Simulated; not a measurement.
The 6H polytype of BN, in space group P6_3mc (No. 186; Pearson symbol hP12), at seven volumes, the unnamed program at the PBE level (PAW), shape and atoms relaxed at each. One row is withheld.

```
V (Å³/atom)  P (GPa)  gap on the k-mesh (eV)
-----------  -------  ----------------------
5.421              ?                       ?
5.600          25.73                    5.29
5.779          11.95                    5.24
5.957          -0.02                    5.19
6.136         -10.41                    5.14
6.315         -19.44                    5.09
6.493         -27.28                    5.04
```

Q: Fit the shown pressures and predict the withheld one.

A: Third-order Birch–Murnaghan: P = (3/2)B₀(x^(7/2) − x^(5/2))[1 + (3/4)(B′ − 4)(x − 1)] with x = (V₀/V)^(2/3). Least squares on the six rows gives V₀ = 5.957 Å³/atom, B₀ = 371.5 GPa, B′ = 3.70. At V = 5.421, x = 1.0649 and P = 41.69 GPa. The run itself gave 41.62 GPa.

Q: Do the same for the gap.

A: A parabola in y = ln(V/V₀) gives E_g = 5.19 + (-1.7)y + (-1)y² eV; at y = -0.0943 that is 5.34 eV. The run gave 5.34 eV.

The cell is a constructed one: a structure type filled with these elements. It has the 6H stacking of tetrahedrally bonded layers, not the 2H stacking of wurtzite BN, which has the same space group. The cell was relaxed with PBE under the symmetry of its start; whether a distortion lowers the energy is not shown.

Potentials: the later of the program's two PAW sets.
